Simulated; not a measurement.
Mg₂Si in space group Pn-3m (No. 224; Mg on 4c, Si on 2a) at seven volumes, HSE06 (plane waves, PAW), scaled uniformly. One row is withheld.

```csv
V (Å³/atom),P (GPa),gap on the k-mesh (eV)
29.589,3.28,0.83
30.564,2.02,0.87
31.540,0.94,0.85
32.515,0.00,0.78
33.491,-0.81,0.72
34.466,?,?
35.442,-2.11,0.60
```

### Question
Fit the shown pressures and predict the withheld one.

### Answer
P = (3/2)B₀(x^(7/2) − x^(5/2))[1 + (3/4)(B′ − 4)(x − 1)] with x = (V₀/V)^(2/3). Least squares on the six rows gives V₀ = 32.516 Å³/atom, B₀ = 29.0 GPa, B′ = 3.88. At V = 34.466, x = 0.9619 and P = -1.51 GPa. The run itself gave -1.51 GPa.

### Question
Do the same for the gap.

### Answer
A parabola in y = ln(V/V₀) gives E_g = 0.79 + (-1.5)y + (-10)y² eV; at y = 0.0582 that is 0.67 eV. The run gave 0.66 eV.

The cell is a constructed one: a structure type filled with these elements; neither database checked (COD, Materials Project) lists it. It is not the phase usual at ambient conditions (space group No. 225). The HSE06 relaxation kept the symmetry of its start; its stability against distortions is not shown here.

Potentials: the later of the program's two PAW sets.
